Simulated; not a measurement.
BeO (wurtzite, space group No. 186), plane-wave PAW LDA. The conduction-band minimum lies at Γ, with 1 equivalent valley. Second derivatives d²E/dk² of the lowest band at one valley (eV·Å²), along Cartesian directions:

```csv
direction,d²E/dk²
[100],11.15
[010],11.15
[001],13.11
[110],11.15
[101],12.13
[011],12.13
```

Task: Find the principal effective masses, the density-of-states mass and the conductivity mass.

Result: Off-diagonal terms follow from H_xy = H[110] − (H_xx + H_yy)/2, and m*/mₑ = 7.620 eV·Å² over each eigenvalue: 0.58, 0.68, 0.68. One valley's DOS mass (m₁m₂m₃)^(1/3) = 0.65, conductivity mass 3/(Σ 1/mᵢ) = 0.65 mₑ.

Task: What effective density of states Nc follows at 300 K for parabolic valleys?

Result: Nc = 2.509e19 × 1 × (0.65)^(3/2) ≈ 1.3e19 cm⁻³.

Task: With the computed static dielectric constant 6.82 (mean of the diagonal), estimate a hydrogenic donor's binding energy and radius.

Result: E = 13.606 eV × 0.65/6.82² ≈ 190 meV; a = 0.529 Å × ε/m* ≈ 5.6 Å. Semilocal masses tend to be too small where the gap is.

Space group P6_3mc (wurtzite). The cell was relaxed with LDA under the symmetry of its start; phonons on a q-mesh show no instability.

Potentials: the earlier of the program's two PAW sets. The files were generated under PBE; for other functionals the program regenerates the frozen cores, and for LDA and PBEsol the local potential too.
